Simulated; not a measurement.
# Calculated Bi-209 nuclear quadrupole resonance for Bi2Se3 at a changed volume

Cell: a COD entry, relaxed with PBE at fixed cell and then changed (volume scaled by 1.02, ions relaxed).

```xyz
5
Lattice="1.9780 1.1420 9.2032 -1.9780 1.1420 9.2032 0.0000 -2.2840 9.2032" Properties=species:S:1:pos:R:3 pbc="T T T"
Bi    0.0000    0.0000   16.4956
Bi    0.0000    0.0000   11.1140
Se    0.0000    0.0000   21.9452
Se    0.0000    0.0000    5.6644
Se    0.0000    0.0000    0.0000
```

Atom numbers follow the list; atoms alike are taken as one site, whose name carries the number of the first.

Method: Kohn–Sham DFT, PBE, plane waves and PAW, scalar-relativistic, 420 eV cutoff, Γ-centred 14×14×14 k-points, Fermi–Dirac smearing 0.05 eV.

Bi-209: I = 9/2, Q = -516.0 mb (year-2017 value). Static lattice, zero field.

(1) The simulated lines lie at 1.19, 2.39, 3.58, 4.78 MHz. What are |C_Q|, η and |V_zz| at Bi?

## Answers

(1) For I = 9/2 and η = 0 the lines are |C_Q|/24 times 1, 2, 3 and 4; η shifts the lowest up most. Here |C_Q| = 28.7 MHz, η = 0.00 and |V_zz| = 2.30 × 10²¹ V/m². The calculation gives V_zz positive; the lines don't show the sign. The site has 6 Se at 2.80–2.98 Å.

An axis of threefold or higher order runs through Bi, so V_zz lies along it and η is zero.

With no gap above 0.1 eV, as in a metal, the gradients can converge slowly in k. Spin–orbit coupling is left out, which by the program's warning shifts gradients at and beside heavy atoms such as Bi by some per cent, and by up to a factor of two. Newer work puts Q(²⁰⁹Bi) near −420 mb, which would lower these couplings by about a fifth. Semilocal functionals make gaps too small and can close them, so the real compound need not be a metal. At this changed cell the PBE pressure is 10 GPa.

Time and hardware: the run behind this (5 atoms in its input) took 2 min (wall time) on one thread of Intel Xeon 6975P-C (Granite Rapids), with a peak memory of 1.6 GiB. Command: `dft run input.yaml --threads 1 --pin off --max-ram 3072MiB --backend cpu --events-out ev --progress --plain --runs-dir out`. The host was shared, and the program was a development build.
